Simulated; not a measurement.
MgCO$_{3}$:
```
MgCO3
1.0
    2.32426     1.34191     4.97666
   -2.32426     1.34191     4.97666
    0.00000    -2.68382     4.97666
Mg C O
2 2 6
Direct
  0.00000   0.00000   0.00000
  0.50000   0.50000   0.50000
  0.25000   0.25000   0.25000
  0.75000   0.75000   0.75000
  0.25000   0.97282   0.52718
  0.75000   0.02718   0.47282
  0.52718   0.25000   0.97282
  0.47282   0.75000   0.02718
  0.97282   0.52718   0.25000
  0.02718   0.47282   0.75000
```

Relaxed with PBEsol.

Task: Give charges and volumes of the independent atoms from Bader basins, PBEsol (plane waves, PAW).

Result: 

| atom | Bader charge (e) | Bader volume (Å³) |
|---|---|---|
| Mg1 | +1.75 | 4.9 |
| C3 | +2.24 | 3.1 |
| O5 | -1.33 | 12.9 |

Space group R-3c. The first step of the workflow began from a Materials Project structure, measured or hypothetical; the Crystallography Open Database files this formula in space group No. 167, but the cells were not matched. Its standing as an ambient phase is unchecked. The PBEsol relaxation kept the symmetry of its start; its stability against distortions is not shown here.

Potentials: the later of the program's two PAW sets.
